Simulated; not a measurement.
A run. Input:

Input:
```yaml
crystal:
  lattice:
    - [8.497054581, 0.0, 0.0]
    - [-4.2485272905, 7.3586651245, 0.0]
    - [0.0, 0.0, 6.4404121538]
  atoms:
    - { symbol: Y, position: [0.0, 0.7570958903, 0.75] }
    - { symbol: Y, position: [0.0, 0.2429041097, 0.25] }
    - { symbol: Y, position: [0.2429041097, 0.0, 0.25] }
    - { symbol: Y, position: [0.7570958903, 0.0, 0.75] }
    - { symbol: Y, position: [0.2429041097, 0.2429041097, 0.75] }
    - { symbol: Y, position: [0.7570958903, 0.7570958903, 0.25] }
    - { symbol: Y, position: [0.3333333333, 0.6666666667, 0.5] }
    - { symbol: Y, position: [0.6666666667, 0.3333333333, 0.5] }
    - { symbol: Y, position: [0.6666666667, 0.3333333333, 0.0] }
    - { symbol: Y, position: [0.3333333333, 0.6666666667, 0.0] }
    - { symbol: Ge, position: [0.3930050147, 0.0, 0.75] }
    - { symbol: Ge, position: [0.6069949853, 0.0, 0.25] }
    - { symbol: Ge, position: [0.3930050147, 0.3930050147, 0.25] }
    - { symbol: Ge, position: [0.6069949853, 0.6069949853, 0.75] }
    - { symbol: Ge, position: [0.0, 0.3930050147, 0.75] }
    - { symbol: Ge, position: [0.0, 0.6069949853, 0.25] }
kpoints:
  mp_grid: { grid: [6, 6, 7] }
  band_path:
    path:
      - [[0.0, 0.0, 0.0], [0.5, 0.0, 0.0], [0.3333333333, 0.3333333333, 0.0], [0.0, 0.0, 0.0], [0.0, 0.0, 0.5], [0.5, 0.0, 0.5], [0.3333333333, 0.3333333333, 0.5], [0.0, 0.0, 0.5]]  # Γ-M-K-Γ-A-L-H-A
      - [[0.5, 0.0, 0.5], [0.5, 0.0, 0.0]]  # L-M
      - [[0.3333333333, 0.3333333333, 0.5], [0.3333333333, 0.3333333333, 0.0]]  # H-K
    npoints: 7
hamiltonian:
  xc: r2scan
  pseudopotentials: { kind: paw }
scf:
  n_extra_bands: 32
  convergence: { dr2_threshold: 0.0000000001 }
  occupations: { method: gaussian, width: 0.05 }
checkpoint: { write: metal.run }
output:
  forces: true
  stress: true
  eigenvalues: true
  cutoff_correction: 700 eV
  dos:
    e_range: [-15.0, 12.0]
    de: 0.05
    nscf_kmesh: { grid: [9, 9, 10] }
    projected: { site_lists: { cell: [Ge, Y] } }
```

Output (shortened):

```
Pseudopotential: Y, paw, valence charge 11
Pseudopotential: Ge, paw, valence charge 14
Functional definition: r2SCAN
Crystal: 16 atoms, lattice volume = 402.700 Å³
Basis set: ecut = 500 eV, 10259 PW (Γ), exchange–correlation on 256×256×192 points (64 copies of the dense FFT grid, shifted against one another)
Bands: 129, of which v1, the nominal top of the filled ones, is band 97 counted from 1 (96 counted from 0)
Symmetry: 24 space group operations
Space group: P63/mcm (ITA 193), of the structure as read, at distance tolerance 7.4e-5 Å
k-points: 28 of 252
SCF iter   1: F=—  HF=-64429.467048 eV  |F-HF|=—  |Δ(HF+E_count)|=         —  Δρ=7.66e-3  dr2=4.70e-1  dr2_τ=5.15e-2  ethr=1.77e-3  ⟨swp⟩=6.0  Hψ=12108  notcnv=0  defer=120
preconditioner: auto → Kerker (q_TF=auto, 2.416 Å⁻¹)
SCF iter   2: F=—  HF=-64429.772975 eV  |F-HF|=—  |Δ(HF+E_count)|=   3.06e-1  Δρ=4.77e-3  dr2=1.92e-1  dr2_τ=1.73e-3  ethr=2.42e-4  ⟨swp⟩=2.0  Hψ=6802  notcnv=0  defer=702
SCF iter   3: F=—  HF=-64429.745203 eV  |F-HF|=—  |Δ(HF+E_count)|=   2.78e-2  Δρ=1.88e-3  dr2=2.31e-2  dr2_τ=8.64e-4  ethr=9.88e-5  ⟨swp⟩=3.0  Hψ=5540  notcnv=0  defer=702
SCF iter   4: F=—  HF=-64429.740867 eV  |F-HF|=—  |Δ(HF+E_count)|=   4.34e-3  Δρ=5.95e-4  dr2=2.34e-3  dr2_τ=6.43e-5  ethr=1.19e-5  ⟨swp⟩=2.0  Hψ=5358  notcnv=0  defer=702
SCF iter   5: F=—  HF=-64429.741048 eV  |F-HF|=—  |Δ(HF+E_count)|=   1.81e-4  Δρ=2.34e-4  dr2=6.23e-4  dr2_τ=5.66e-6  ethr=1.21e-6  ⟨swp⟩=2.0  Hψ=3677  notcnv=0  defer=702
SCF iter   6: F=—  HF=-64429.741034 eV  |F-HF|=—  |Δ(HF+E_count)|=   1.39e-5  Δρ=5.72e-5  dr2=4.18e-5  dr2_τ=1.07e-6  ethr=3.21e-7  ⟨swp⟩=2.0  Hψ=3854  notcnv=0  defer=702
SCF iter   7: F=—  HF=-64429.741020 eV  |F-HF|=—  |Δ(HF+E_count)|=   1.38e-5  Δρ=2.14e-5  dr2=5.05e-6  dr2_τ=8.39e-8  ethr=2.15e-8  ⟨swp⟩=2.0  Hψ=3497  notcnv=0  defer=702
SCF iter   8: F=—  HF=-64429.741476 eV  |F-HF|=—  |Δ(HF+E_count)|=   4.56e-4  Δρ=3.97e-6  dr2=8.66e-8  dr2_τ=3.34e-9  ethr=2.60e-9  ⟨swp⟩=2.0  Hψ=4126  notcnv=0  defer=702
SCF iter  11: F=-64429.741476 eV  HF=-64429.741476 eV  |F-HF|=1.46e-11  |Δ(HF+E_count)|=  1.89e-10  Δρ=5.79e-8  dr2=3.21e-11  dr2_τ=1.23e-12  ethr=1.00e-12  ⟨swp⟩=10.5  Hψ=15568  notcnv=0
SCF 1 converged in 11 iterations: F = -64429.741476 eV  dr2 = 3.21e-11
NSCF: frozen V_eff on 66 k-points
NSCF: frozen V_eff on 72 k-points
SCF converged after 11 iterations
Free energy (F): -64429.741476 eV
Harris-Foulkes:  -64429.741476 eV  (|F-HF|=1.46e-11)
Internal energy: -64429.731457 eV  (E = F + TS)
E sigma→0 (E₀):  -64429.736466 eV
Entropy (-TS):   -0.010019 eV (-0.626 meV/atom)
Estimated correction to a cutoff of 700 eV: -0.023626 eV
Fermi energy:    10.867183 eV
--- Per-component energies (eV) ---
  E_band       = -1838.206803
  E_kinetic    = 3721.628375
  E_local      = -20287.455257  (includes V_loc(G=0)·N_el)
  E_nonlocal   = 3010.793364
  E_hartree    = 8329.092538
  E_xc         = -2103.146984
  E_vxc        = -2637.628885  (∫ρ·V_xc dr)
  E_paw        = -40619.179514  (= ΣΔE_a)
  E_vpaw       = -2447.105380  (= ΣTr[D̂ρ^β])
  E_aug_tail   = 0.000130  (compensation charges beyond the density's cutoff)
  E_vtau       = 143.375710  (kinetic-family band-sum trace: ∫τ·v_τ [+ j·A + Jᵃ·Aᵃ] dr)
  E_ewald      = -16473.409979
  E_core_change = -8.054129  (= ΣΔE_core)
  E_smearing   = -0.010019  (= −TS)
  E_closure    =  0.000000  (closes the sum)
  Σ components = -64429.741476   (vs F -64429.741476, Δ=0.00e0)
  [band-id]    e_kinetic+e_local+e_nonlocal+2·e_hartree+e_vxc+e_vpaw+e_augmentation_tail+e_vtau = -1838.206868   (vs E_band -1838.206803, Δ=-6.57e-5)
--- Forces (eV/Å), atoms counted from 1 ---
  atom   1  Y      0.00028665    -0.00049650     0.00000000
  atom   2  Y     -0.00028665     0.00049650     0.00000000
  atom   3  Y      0.00057331     0.00000000     0.00000000
  atom   4  Y     -0.00057331     0.00000000     0.00000000
  atom   5  Y      0.00028665     0.00049650     0.00000000
  atom   6  Y     -0.00028665    -0.00049650     0.00000000
  atom   7  Y      0.00000000     0.00000000     0.00000000
  atom   8  Y      0.00000000     0.00000000     0.00000000
  atom   9  Y      0.00000000     0.00000000     0.00000000
  atom  10  Y      0.00000000     0.00000000     0.00000000
  atom  11  Ge     0.00011528     0.00000000     0.00000000
  atom  12  Ge    -0.00011528     0.00000000     0.00000000
  atom  13  Ge     0.00005764     0.00009984     0.00000000
  atom  14  Ge    -0.00005764    -0.00009984     0.00000000
  atom  15  Ge    -0.00005764     0.00009984     0.00000000
  atom  16  Ge     0.00005764    -0.00009984     0.00000000
  max |Σ_I F_I| component: 1.50e-17 eV/Å
--- Stress (GPa, compression-positive) ---
        0.001358       0.000000       0.000000
        0.000000       0.001358       0.000000
        0.000000       0.000000       0.003877
  P = ⅓ Tr σ = 0.0022 GPa (0.022 kbar)
--- Band table (eV; the first three rows and the last of 28) ---
  k-point 0: bands = ["-33.4655", "-33.4377", "-33.4269", "-33.4241", "-33.4241", "-33.4198", "-33.4143", "-33.4143", "-33.3568", "-33.3564", "-13.4763", "-13.4536", "-13.4536", "-13.4517", "-13.4498", "-13.4498", "-13.4492", "-13.4492", "-13.4349", …
  k-point 1: bands = ["-33.4628", "-33.4337", "-33.4283", "-33.4236", "-33.4236", "-33.4175", "-33.4147", "-33.4147", "-33.3605", "-33.3605", "-13.4660", "-13.4536", "-13.4536", "-13.4525", "-13.4525", "-13.4492", "-13.4472", "-13.4472", "-13.4353", …
  k-point 2: bands = ["-33.4558", "-33.4323", "-33.4225", "-33.4223", "-33.4223", "-33.4161", "-33.4161", "-33.4106", "-33.3719", "-33.3707", "-13.4549", "-13.4549", "-13.4538", "-13.4538", "-13.4465", "-13.4462", "-13.4462", "-13.4446", "-13.4403", …
  k-point 27: bands = ["-33.4391", "-33.4347", "-33.4273", "-33.4273", "-33.4215", "-33.4215", "-33.3992", "-33.3992", "-33.3855", "-33.3855", "-13.4564", "-13.4549", "-13.4494", "-13.4494", "-13.4464", "-13.4464", "-13.4370", "-13.4370", "-13.4364", …
```

Cost: about 500 core-seconds (a rough figure) on shared cores.

Space group P6_3/mcm. The workflow started from a Materials Project entry (that database holds measured and hypothetical structures alike); the Crystallography Open Database copy checked does not list it. Whether it is the stable phase at ambient conditions was not checked. Symmetry was held in the r²SCAN relaxation; its stability against distortions is not shown here. No spin polarisation was allowed. Scalar-relativistic: spin–orbit coupling is off unless named, which matters more the heavier the elements.

Potentials: the later of the program's two PAW sets.

The program is a plane-wave DFT code.
